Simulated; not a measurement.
Varying the input for LiB2C2

The reference input for the program (plane-wave DFT with PAW):

```yaml
crystal:
  lattice:
    - [2.7146442891, 0.0, 0.0]
    - [-1.3573221445, 2.3509509166, 0.0]
    - [0.0, 0.0, 7.118053]
  atoms:
    - { symbol: Li, position: [0.0, 0.0, 0.5] }
    - { symbol: B, position: [0.33333333, 0.66666667, 0.749813] }
    - { symbol: B, position: [0.66666667, 0.33333333, 0.250187] }
    - { symbol: C, position: [0.33333333, 0.66666667, 0.258219] }
    - { symbol: C, position: [0.66666667, 0.33333333, 0.741781] }
basis:
  ecutwfc: 420
kpoints:
  mp_grid: { grid: [6, 6, 2] }
hamiltonian:
  xc: pbe
scf:
  occupations: { method: gaussian, width: 0.1 }
output:
  forces: true
  stress: true
  eigenvalues: true
```

Command:

```bash
dft run input.yaml --threads 1 --pin off --max-ram 1331MiB --backend cpu --events-out ev --progress --plain --runs-dir out
```

The run converges in 6 SCF iterations on 14 irreducible k-points: pressure 0.11 GPa, largest force 0.046 eV/Å, no gap.

The inputs are trials, many of them unsound on purpose. Their numbers show the effect of the settings and aren't properties of the material. Each trial's input is given as a difference from the reference's; energies are extrapolated to zero smearing where there is one, and pressure is positive in compression. Charged cells sit in a uniform background, and their pressures hang on that convention.

Problem. Trial 1:

```diff
 basis:
-  ecutwfc: 420
+  ecutwfc: 650
 hamiltonian:
-  xc: pbe
+  xc: r2scan
```

What does the program give?

Solution. The run converges in 7 SCF iterations on 14 irreducible k-points: pressure -1.79 GPa, largest force 0.024 eV/Å, no gap.

Problem. Trial 2:

```diff
 scf:
-  occupations: { method: gaussian, width: 0.1 }
+  occupations: { method: methfessel_paxton, width: 0.45 }
+  algorithm: density_mixing
+  max_iter: 60
```

What happens?

Solution. The run converges in 6 SCF iterations on 14 irreducible k-points: energy 0.81 meV per atom above the reference, pressure -0.04 GPa, largest force 0.049 eV/Å, no gap.

Problem. Trial 3:

```diff
 basis:
-  ecutwfc: 420
+  ecutwfc: "22 Ha"
 kpoints:
-  mp_grid: { grid: [6, 6, 2] }
+  mp_grid: { kspacing: 0.4 }
```

What happens?

Solution. The run converges in 7 SCF iterations on 20 irreducible k-points: energy 4.66 meV per atom above the reference, pressure -0.65 GPa, largest force 0.023 eV/Å, no gap.

Problem. Trial 4:

```diff
 crystal:
   atoms:
-    - { symbol: B, position: [0.66666667, 0.33333333, 0.250187] }
+    - { symbol: B, position: [0.6666666667, 0.3333333333, 0.250187], spin: -0.5 }
+total_charge: 1
 scf:
+  lower_state_search: "off"
 output:
+  populations: true
+magnetization:
+  spin_polarized: true
```

What happens?

Solution. The run converges in 27 SCF iterations on 14 irreducible k-points: pressure 21.92 GPa (with the neutralising background of the charged cell), largest force 0.558 eV/Å, no gap, cell moment -0.10 μB.

Problem. Trial 5:

```diff
 crystal:
   atoms:
-    - { symbol: C, position: [0.33333333, 0.66666667, 0.258219] }
+    - { symbol: C, position: [0.3333333333, 0.6666666667, 0.258219], spin: 4.0 }
-basis:
-  ecutwfc: 420
+basis: {}
 scf:
+  lower_state_search: "off"
 output:
+  populations: true
+magnetization:
+  spin_polarized: true
```

What happens?

Solution. The run converges in 26 SCF iterations on 14 irreducible k-points: the reference's energy to 0.01 meV per atom, pressure 0.11 GPa, largest force 0.046 eV/Å, no gap, cell moment 0.00 μB. It warns that the starting moments were lost.

Problem. Trial 6 (strained):

```diff
 crystal:
   lattice:
-    - [2.7146442891, 0.0, 0.0]
-    - [-1.3573221445, 2.3509509166, 0.0]
-    - [0.0, 0.0, 7.118053]
+    - [2.7514822878, -0.0131631954, 0.0321057331]
+    - [-1.3871408054, 2.3324293438, -0.0380602608]
+    - [0.084184256, -0.0666325263, 6.8145781394]
 kpoints:
-  mp_grid: { grid: [6, 6, 2] }
+  mp_grid: { grid: [3, 3, 2] }
 scf:
+  mixing: { beta: 0.057, ndim: 12, preconditioner: local_kerker }
+  initial_density: { chi_scale: 0, normalization: atom }
+  max_iter: 100
```

What does the program give?

Solution. The run converges in 9 SCF iterations on 10 irreducible k-points: energy 49.3 meV per atom above the reference, pressure -1.64 GPa, largest force 1.079 eV/Å, no gap.

Problem. Trial 7:

```diff
 hamiltonian:
-  xc: pbe
+  xc: pbesol
 scf:
+  mixing: { algorithm: msr1, ndim: 2, q_tf: 1.0 }
+  initial_density: { chi_scale: 0, normalization: atom }
+  max_iter: 86
```

How does this run end?

Solution. The run converges in 12 SCF iterations on 14 irreducible k-points: pressure -2.03 GPa, largest force 0.025 eV/Å, no gap.

Problem. Trial 8:

```diff
 kpoints:
+  band_path: { path: [[0, 0, 0], [0.5, 0, 0], [0.5, 0.5, 0.5]], npoints: 4 }
 scf:
-  occupations: { method: gaussian, width: 0.1 }
+  occupations: { method: tetrahedron_uncorrected }
```

What does the program give?

Solution. The run converges in 8 SCF iterations on 14 irreducible k-points: energy 52.0 meV per atom above the reference, pressure 0.82 GPa, largest force 0.063 eV/Å, no gap. It warns that the printed bands weren't solved further after the SCF.

Wall times with 5 atoms in the input: PBEsol single point, 2.9 s; PBE single point (7 runs), 2.2 to 12 s each; r2SCAN single point, 8.4 s. They ran on one thread (processor not recorded). This isn't a like-for-like benchmark. The program was a development build.
